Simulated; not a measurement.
## LaCo2B2 (ThCr2Si2-type structure)

Method: PBE, scalar-relativistic; collinear spin; PAW, 420 eV, 10×10×10 k-mesh, Gaussian smearing of 0.05 eV; PAW files: the program's generated set soft_2.

```
La Co B
1.0
    -1.79858    1.79858    5.13272
     1.79858   -1.79858    5.13272
     1.79858    1.79858   -5.13272
La Co B
1 2 2
Direct
  0.00000 0.00000 0.00000
  0.75000 0.25000 0.50000
  0.25000 0.75000 0.50000
  0.33293 0.33293 0.00000
  0.66707 0.66707 0.00000
```

The database's entry of this formula in the relaxed cell's space group, I4/mmm, has axes of 3.619 × 3.619 × 10.223 Å and 13.39 Å³/atom (1987), the relaxed one 3.597 × 3.597 × 10.265 Å and 13.28.

Magnetic state: non-magnetic, site spin moments none.

The run above is the reference. The same cell was run again with other input settings; several of them aren't fit for production, so the rows show the settings' effect and aren't properties of the material.

```tsv
keys changed	outcome	ΔE (meV/atom)	P (GPa)	gap on the mesh (eV)	cell moment (μB)	largest force component (eV/Å)	SCF iterations	rough core-seconds	new warnings
none (reference)	converged	0.0	0.0	metal	0.00	0.000	–	–	–
kpoints.mp_grid.grid: [10, 10, 10] → [3, 3, 3]	converged	14.2	0.1	metal	0.49	0.204	16	5	–
crystal.symmetry: {"detect": false}	converged	0.0	0.0	metal	0.00	0.000	15	230	–
scf.mixing.preconditioner: "local_kerker"	converged	0.0	0.0	metal	0.00	0.000	13	40	–
```

These changes also left energy (to 0.1 meV/atom), pressure, gap, moment and forces as in the reference: basis.xc_grid: 3 | scf.algorithm: "direct_min".

ΔE is the energy with the smearing extrapolated to zero. It is left out where the change alters the Hamiltonian or the spin treatment. The varied runs start from atomic densities (corrected by the program's trained start where that serves), with the default search for lower states unless a row changes it.

What happens with these changes: hamiltonian.pseudopotentials: {"kind": "nc", "accuracy": "standard"}; scf.occupations.method: "gaussian" → "cold"; scf.occupations.width: 0.05 → 0.1?

outcome converged, P (GPa) -9.1, gap on the mesh (eV) metal, cell moment (μB) 0.00, largest force component (eV/Å) 1.379, SCF iterations 15, rough core-seconds 21, new warnings cutoff below recommended.

Changing scf.mixing.preconditioner only steers the path to self-consistency, so the energy stays within 0.5 meV/atom.

Changing scf.algorithm only steers the path to self-consistency, so the energy stays within 0.5 meV/atom.

Other pseudopotential files need their own cutoff; where it is too low, pressure and moments show the cutoff and not the files.

3 further runs (cut off, refused for memory, with changed atoms or starts, or in doubt) are left out.

Of the reference: These numbers lack spin–orbit coupling.

Hardware used for the timed runs behind this: 4 threads of Intel Xeon Platinum 8488C (Sapphire Rapids). The hosts were shared with other jobs. The program was a development build.
